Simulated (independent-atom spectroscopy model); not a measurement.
# ErAsO₄: electron backscattering and penetration

Material: ErAsO₄, density 6.635 g/cm³ (from a DFT-relaxed cell). Monte Carlo simulation with 6000 electron tracks, free-atom Dirac elastic cross sections and the Joy-Luo stopping power; no straggling, secondaries or channelling.

Input settings:

```yaml
task: "sem"
elements: ["Er", "As", "O"]
counts: [1, 1, 4]
density: 6.635   # g/cm^3
beam_energy: [2, 10, 20]   # keV
tilt: 60   # deg
```

Beam tilt 60° from the normal.

```
beam (keV)  backscatter coefficient  mean exit energy / beam energy  depth holding 99 % of tracks (nm)  median deposition depth (nm)  radius holding 90 % of exits (nm)
         2                     0.47                            0.71                                 37                           8.2                                 23
        10                     0.54                            0.78                                420                           100                                240
        20                     0.55                            0.80                               1300                           330                                750
```

Run: 0.69 s of CPU time on 1 thread of Intel(R) Xeon(R) Processor @ 2.60GHz (shared host), peak memory 0.87 GiB.
